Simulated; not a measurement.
A starting guess for YN:

```yaml
crystal:
  lattice:
    - [3.02177, 0.00000, 0.00000]
    - [0.00000, 3.02177, 0.00000]
    - [0.00000, 0.00000, 3.02177]
  atoms:
    - { symbol: Y, position: [0.00000, 0.00000, 0.00000] }
    - { symbol: N, position: [0.50000, 0.50000, 0.50000] }
```

### Question
What pressure does r²SCAN in a plane-wave PAW code find here?

### Answer
-6.0 GPa.

### Question
Cell and atoms are relaxed under the start's symmetry. What changes?

### Answer
The volume shrinks by 4.0 % and the energy changes by -11 meV/atom; space group Pm-3m. Structure at the end of this first relaxation, on a coarse k-mesh:
```yaml
crystal:
  lattice:
    - [2.98127, 0.00000, 0.00000]
    - [0.00000, 2.98127, 0.00000]
    - [0.00000, 0.00000, 2.98127]
  atoms:
    - { symbol: Y, position: [0.00000, 0.00000, 0.00000] }
    - { symbol: N, position: [0.50000, 0.50000, 0.50000] }
```

The start of the workflow was typed in or built on a structure type; neither database checked (COD, Materials Project) lists it. COD files the formula under space group No. 225, so this cell is another polymorph or a model. Its standing as an ambient phase is unchecked. Symmetry was held in the r²SCAN relaxation; whether a distortion lowers the energy is not shown. No spin polarisation was allowed.

Potentials: the later of the program's two PAW sets.
